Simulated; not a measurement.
ZnS:
Space group R3m, hexagonal axes (No. 160); a = b = 3.846 Å, c = 28.345 Å, α = β = 90.00°, γ = 120.00°

```json
[
 {"atom": "Zn", "site": "3a", "symmetry": "3m", "x": "0.0000", "y": "0.0000", "z": "0.0000"},
 {"atom": "Zn", "site": "3a", "symmetry": "3m", "x": "0.0000", "y": "0.0000", "z": "0.2223"},
 {"atom": "Zn", "site": "3a", "symmetry": "3m", "x": "0.0000", "y": "0.0000", "z": "0.4445"},
 {"atom": "S", "site": "3a", "symmetry": "3m", "x": "0.0000", "y": "0.0000", "z": "0.0833"},
 {"atom": "S", "site": "3a", "symmetry": "3m", "x": "0.0000", "y": "0.0000", "z": "0.5279"},
 {"atom": "S", "site": "3a", "symmetry": "3m", "x": "0.0000", "y": "0.0000", "z": "0.3054"}
]
```
(The calculation used a cell of 6 atoms; values per cell refer to that cell.)

Relaxed with PBE.

Problem. Decompose the optical modes at the zone centre into irreducible representations, and say which are infrared and Raman allowed.

Solution. Point group 3m: Γ_opt = 5A1 + 5E. Infrared: A1, E. Raman: A1, E.

Problem. Assign frequencies (DFPT, the unnamed program at the PBE level (PAW); without the LO–TO term).

Solution. E 64, E 65, A1 164, A1 166, A1 258, E 262, E 265, E 270, A1 321, A1 322 cm⁻¹.

The workflow started from a Materials Project entry (that database holds measured and hypothetical structures alike); the Crystallography Open Database files this formula in space group No. 160, but the cells were not matched. It is not the phase usual at ambient conditions (space group No. 186, 216). The cell was relaxed with PBE under the symmetry of its start; of distortions, only those at the zone centre were tested.

Potentials: the later of the program's two PAW sets.
